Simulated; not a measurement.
Ga$_{2}$O$_{3}$ in space group C2/m (No. 12; Pearson symbol mS20) under volume change, the unnamed program at the PBEsol level (PAW), shape and atoms relaxed at each volume. At the smallest volume the cell changes shape sharply (c lengthens under compression) and softens, so its pressure and gap fall below the trend of the other rows.

```csv
V (Å³/atom),E − E(relaxed) (meV/atom),P (GPa),gap on the k-mesh (eV)
9.609,[?],[?],[?]
9.926,21.8,11.50,2.72
10.243,5.2,5.41,2.47
10.560,0.0,0.00,2.23
10.877,4.7,-4.70,2.01
11.193,18.1,-8.75,1.79
11.510,[?],[?],[?]
```

Q: Fill in the missing entries.

A: 
- 11.510, E − E(relaxed) (meV/atom): 38.9
- 11.510, P (GPa): -12.20
- 11.510, gap on the k-mesh (eV): 1.58
- 9.609, E − E(relaxed) (meV/atom): 50.4
- 9.609, P (GPa): 16.69
- 9.609, gap on the k-mesh (eV): 2.91

Q: What does a third-order Birch–Murnaghan fit give for V₀, B₀ and B′?

A: V₀ = 10.57 Å³/atom, B₀ = 162 GPa, B′ = 2.2 over all seven volumes. The softened cell at the smallest volume pulls B′ down, so this B′ doesn't describe the crystal near equilibrium.

Q: How does the gap respond to pressure near equilibrium?

A: dE_g/d ln V ≈ -7.5 eV, so dE_g/dP = −(dE_g/d ln V)/B₀ ≈ 46 meV/GPa (for the gap sampled on this mesh).

The cell was relaxed with PBEsol under the symmetry of its start. Spin–orbit coupling is left out wherever it is not named.

Potentials: the earlier of the program's two PAW sets. The files were generated under PBE; for other functionals the program regenerates the frozen cores, and for LDA and PBEsol the local potential too.
